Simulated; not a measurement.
Input:

Relaxed PbI2 (CdI2 type):

```
CELL_PARAMETERS angstrom
      4.55930     0.00000     0.00000
     -2.27965     3.94847     0.00000
      0.00000     0.00000     6.97268
ATOMIC_POSITIONS crystal
  Pb 0.00000 0.00000 0.00000
  I  0.33333 0.66667 0.27092
  I  0.66667 0.33333 0.72908
```

In this cell atom 3 (I, nearest neighbour Pb at 3.240 Å; its periodic images, 4.6 Å or more away, move with it) is moved by s along Cartesian z, unit vector (0.000, 0.000, 1.000); all other atoms and the cell stay fixed.

All values below come from PBE-D3(BJ) (plane waves to 420 eV, PAW, scalar-relativistic). k mesh 7×7×4 (Γ-centred), Fermi-Dirac smearing 0.05 eV. Energies are smeared free energies. PbI2 was relaxed with its symmetry unable to fall. Spin-orbit coupling is left out, though I and Pb are heavy. The PAW data are the program's earlier set. The zero of ΔE is the undisplaced structure.

The scan covers s from -0.320 to 0.320 Å in 11 points.

### Question
Is this a single well or a double well?

### Answer
A single well with its minimum at or next to zero displacement.

### Question
Is the energy the same for displacements of ±0.320 Å, and if not, which side lies higher?

### Answer
Not even: the positive side lies higher at ±0.320 Å. With its periodic images moving along, the atom's site symmetry in this cell is 3m..

### Question
What is the force constant k = d²E/ds² of this move at s = 0?

### Answer
3.40 eV/Å².

(For displaced atoms, the force is minus the slope of the energy, and its curvature is a force constant, which sets phonon frequencies.)
